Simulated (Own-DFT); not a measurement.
# How strain changes the stress of 2H SiC, 32 atoms (C16Si16)

These are calculations, not measurements. The program, named Own-DFT, is a retired in-house plane-wave density functional code that no person has reviewed. Each row is one single-point run on a periodic cell that was not relaxed, without spin or spin-orbit coupling.

Settings of every run: PBE; PseudoDojo norm-conserving scalar-relativistic files; cutoff 42 hartree; 5 x 5 x 3 k mesh centred on Gamma; Fermi-Dirac smearing of 0.1 eV.

Known limits: forces on such cells passed a denser k mesh, each cell not checked; stress not checked against mesh or cutoff.

Unstrained cell vectors in Å: (6.165, 0.000, 0.000); (-3.083, 5.339, 0.000); (0.000, 0.000, 10.068). The unstrained cell has measured lattice constants (interpolated for alloys), not those of this functional. That, the random moves and any unrelaxed bonds set the pressure at no strain. Each run strains this cell uniformly, with the atoms carried along. Every atom was also moved at random, by a Gaussian of width 0.05 Å on each axis. Strain is the symmetric tensor, in per cent. Stress is positive in tension, and the pressure is minus a third of its trace.

| run | e_xx (%) | e_yy (%) | e_zz (%) | e_yz (%) | e_xz (%) | e_xy (%) | s_xx (GPa) | s_yy (GPa) | s_zz (GPa) | s_yz (GPa) | s_xz (GPa) | s_xy (GPa) | P (GPa) | E (meV/atom) |
|---|---|---|---|---|---|---|---|---|---|---|---|---|---|---|
| 1 | -1.06 | -1.71 | -1.15 | -1.69 | 1.37 | 0.68 | -13.03 | -19.78 | -15.67 | -8.32 | 6.37 | 3.48 | 16.16 | 80.9 |
| 2 | 1.65 | 1.43 | 0.87 | 0.09 | 0.03 | 0.08 | 5.31 | 5.92 | -1.79 | 0.13 | 0.09 | -1.53 | -3.14 | 32.4 |
| 3 | 0.99 | -1.61 | -0.79 | -0.25 | 1.66 | 0.97 | -0.47 | -13.82 | -12.05 | -1.84 | 5.58 | 5.79 | 8.78 | 34.4 |
| 4 | -0.83 | 0.41 | -1.38 | 0.13 | -0.12 | -1.05 | -8.92 | -7.58 | -13.13 | 0.21 | 0.46 | -8.42 | 9.88 | 52.9 |
| 5 | 0.81 | 1.62 | 1.19 | 0.05 | 0.92 | -1.57 | -0.37 | 6.69 | -0.77 | -0.01 | 2.25 | -7.83 | -1.85 | 28.0 |
| 6 | -1.85 | -0.82 | 0.02 | 1.11 | 0.61 | 1.00 | -12.37 | -11.27 | -10.49 | 2.57 | 1.92 | 3.80 | 11.38 | 41.6 |
| 7 | 1.45 | 0.88 | 0.41 | 0.60 | -1.73 | -0.98 | 6.90 | 0.85 | -4.87 | 2.80 | -4.70 | -4.35 | -0.96 | 7.5 |
| 8 | 1.87 | -0.51 | -1.55 | 0.00 | 0.88 | 1.71 | 5.99 | -5.86 | -18.24 | -0.13 | 2.85 | 7.29 | 6.03 | 34.5 |
| 9 | 1.97 | 1.49 | -1.54 | 0.83 | -0.39 | 0.36 | 4.37 | 5.39 | -13.69 | 2.15 | -0.44 | 2.28 | 1.31 | 42.9 |
| 10 | -1.32 | -1.17 | -1.74 | 0.03 | 0.98 | 1.28 | -15.09 | -15.04 | -20.80 | 0.94 | 1.87 | 4.93 | 16.98 | 82.0 |
| 11 | 1.92 | 0.97 | 1.71 | 0.04 | -1.08 | 1.89 | 6.75 | 2.61 | 3.03 | -0.08 | -4.35 | 7.01 | -4.13 | 25.4 |
| 12 | -1.63 | 0.37 | 0.55 | 0.10 | -0.39 | -0.26 | -13.89 | -3.14 | -2.47 | 1.21 | -1.62 | -3.38 | 6.50 | 0.0 |
| 13 | -1.35 | 1.98 | -1.56 | -0.33 | -1.09 | 2.00 | -12.39 | 5.00 | -18.49 | -1.88 | -2.60 | 10.46 | 8.63 | 61.8 |
| 14 | -0.35 | 1.73 | -1.08 | -0.67 | -0.55 | -0.93 | -4.56 | 4.10 | -13.00 | -2.30 | -1.13 | -5.02 | 4.48 | 16.4 |
| 15 | 0.49 | -0.81 | -1.79 | -0.54 | -0.98 | 0.37 | -2.91 | -6.91 | -23.37 | 0.21 | -3.01 | 0.84 | 11.06 | 53.4 |
| 16 | 1.59 | -0.53 | -0.15 | 0.83 | -0.27 | 0.66 | 4.98 | -6.43 | -11.40 | 4.03 | -1.39 | 3.68 | 4.28 | 43.0 |
| 17 | -1.70 | 0.48 | 0.57 | -1.10 | -0.40 | 1.55 | -15.60 | -0.95 | -3.84 | -3.47 | -0.27 | 6.45 | 6.80 | 28.4 |
| 18 | 1.48 | -0.24 | -0.58 | 1.14 | -0.80 | -1.70 | ? | ? | ? | ? | ? | ? | ? | ? |

E is the free energy for each atom above the lowest run shown.

## Worked fit

Each stress component was fitted by least squares to a constant and the strains of the runs shown, as fractions, with shears doubled. Shear strains stay in the fit of a normal stress only where such slopes are resolved. The slopes, in GPa:

| stress | at no strain | per e_xx | per e_yy | per e_zz | scatter |
|---|---|---|---|---|---|
| s_xx | -4.6 | 567 ± 30 | 36 ± 37 | 46 ± 40 | 1.71 |
| s_yy | -4.9 | 105 ± 32 | 602 ± 41 | 59 ± 43 | 1.85 |
| s_zz | -8.2 | 4 ± 36 | 88 ± 45 | 610 ± 48 | 2.06 |

Each shear stress against twice its own strain: yz 180 ± 20, xz 152 ± 13, xy 248 ± 17 GPa. These are stiffnesses along x, y and z of the frame in which the cell vectors are given, which need not be the crystal's axes. The atoms are held to the strained lattice; where symmetry lets them move under strain, relaxing them would lower some slopes. The table should be nearly symmetric about its diagonal, and what it lacks of that shows the noise. A ninth of its sum, 235 ± 7 GPa, estimates the bulk modulus near the mean pressure of these runs, 6.0 GPa, so it lies above the value at zero pressure.

## Withheld run

Question: what normal stresses and pressure should run 18 give?

The fit gives s_xx = 3.4, s_yy = -5.1, s_zz = -11.9 and P = 4.5 GPa. The calculation gave -0.04, -1.84, -9.95 and P = 3.95 GPa.
